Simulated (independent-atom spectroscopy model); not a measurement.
# Photoelectron survey of Yb

Material: Yb, density 6.961 g/cm³ (from a cell in the Crystallography Open Database). Peak areas are calculated for a homogeneous solid (computed cross sections, dipole angular factors, TPP-2M paths, tabulated binding energies of the elements, no chemical shifts). The TPP-2M gap parameter is set to 0, which shortens the paths if the solid is an insulator. At this photon energy non-dipole terms are ignored and TPP-2M is extrapolated. Listed are full shells bound by more than 14 eV, with kinetic energy above 150 eV and area above 1 % of the strongest (a doublet is listed only if both partners pass the cuts on binding and kinetic energy, and then whole if its stronger partner passes 1 %); Auger lines and the 2s levels of N, O and F are left out, and shallow levels are bands in real solids.

Input settings:

```yaml
task: "xps"
elements: ["Yb"]
counts: [1]
density: 6.961   # g/cm^3
photon_energy: 2984.3   # eV
source_analyser_angle: 45   # deg
valence_electrons: 8
tpp_gap_parameter: 0.0   # eV
```

Conditions: photon energy 2984.3 eV, 45° between source and analyser.

```
binding energy (eV)  assignment  relative intensity
               24.1    Yb 5p3/2                 2.5
               30.3    Yb 5p1/2                 1.4
               52.0       Yb 5s                 1.4
              182.4    Yb 4d5/2                24.6
              191.2    Yb 4d3/2                17.5
              339.7    Yb 4p3/2                19.0
              388.7    Yb 4p1/2                 9.4
              480.5       Yb 4s                 7.2
             1528.0    Yb 3d5/2               100.0
             1576.0    Yb 3d3/2                69.6
             1950.0    Yb 3p3/2                41.0
             2173.0    Yb 3p1/2                15.9
             2398.0       Yb 3s                 7.9
```
